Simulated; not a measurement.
RhCl₃:
```yaml
crystal:
  lattice:
    - [2.98852, 5.17658, 0.00000]
    - [-2.98852, 5.17658, 0.00000]
    - [-1.89584, 0.00000, 5.72135]
  atoms:
    - { symbol: Rh, position: [0.83339, 0.83339, 0.00000] }
    - { symbol: Rh, position: [0.16661, 0.16661, 0.00000] }
    - { symbol: Cl, position: [0.57240, 0.07770, 0.22890] }
    - { symbol: Cl, position: [0.42760, 0.92230, 0.77110] }
    - { symbol: Cl, position: [0.07770, 0.57240, 0.77110] }
    - { symbol: Cl, position: [0.92230, 0.42760, 0.22890] }
    - { symbol: Cl, position: [0.77766, 0.22234, 0.76945] }
    - { symbol: Cl, position: [0.22234, 0.77766, 0.23055] }
```

Relaxed with r²SCAN+D4. Special points in fractions of this cell's reciprocal vectors: Γ (0.000, 0.000, 0.000); Y (0.500, 0.500, 0.000); M (0.500, 0.500, 0.500); A (0.000, 0.000, 0.500); L2 (0.000, 0.500, 0.500); V2 (0.000, 0.500, 0.000).

### Question
List the band energies nearest the valence-band maximum at these points for r²SCAN+D4 (plane waves, PAW).

### Answer
In eV from the valence-band maximum; about four levels below and three above (degenerate sets whole), none deeper than 8.9 eV; points with the same levels are listed once.

| k | below | above |
|---|---|---|
| Γ | -0.73 -0.68 -0.37 -0.31 | 1.93 2.09 2.24 |
| Y | -0.55 -0.47 -0.39 0.00 | 1.89 2.25 2.30 |
| M | -0.62 -0.43 -0.25 -0.12 | 1.82 2.02 2.06 |
| A | -0.71 -0.40 -0.39 -0.33 | 1.97 2.10 2.31 |
| L2 | -0.63 -0.49 -0.27 -0.12 | 1.89 2.15 2.23 |
| V2 | -0.60 -0.39 -0.36 -0.05 | 1.94 2.00 2.16 |

Space group C2/m. The workflow started from a Materials Project entry (that database holds measured and hypothetical structures alike); the Crystallography Open Database files this formula in space group No. 12, but the cells were not matched. Whether it is the stable phase at ambient conditions was not checked. The r²SCAN+D4 relaxation kept the symmetry of its start; its stability against distortions is not shown here. The run is not spin-polarised. Scalar-relativistic: spin–orbit coupling is off unless named, which matters more the heavier the elements.

Potentials: the later of the program's two PAW sets.
